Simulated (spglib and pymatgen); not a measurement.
```cif
data_N4Sr2
_chemical_formula_sum 'Sr2 N4'
_space_group_name_H-M_alt 'I4/mmm'
_space_group_IT_number 139
_space_group_name_Hall '-I 4 2'
_cell_length_a 3.81104
_cell_length_b 3.81104
_cell_length_c 6.29007
_cell_angle_alpha 90.000
_cell_angle_beta 90.000
_cell_angle_gamma 90.000
loop_
_atom_site_label
_atom_site_type_symbol
_atom_site_symmetry_multiplicity
_atom_site_Wyckoff_symbol
_atom_site_fract_x
_atom_site_fract_y
_atom_site_fract_z
_atom_site_occupancy
Sr1 Sr 2 a 0.00000 0.00000 0.00000 1
N1 N 4 e 0.00000 0.00000 0.40071 1
```

Question: Decompose the zone-centre vibrations into irreducible representations and say which are IR or Raman active.

Answer: Point group 4/mmm, 3 atoms in the primitive cell, 9 modes. Γ = A1g + Eg + 2A2u + 2Eu. Acoustic: A2u + Eu. IR active: A2u + Eu. Raman active: A1g + Eg. Silent: none. (Labels as in phonopy's character tables, standard setting.)

Coordinates from mp-10564 of the Materials Project (computed, not measured). Worked out with spglib and pymatgen to 0.01 Å.
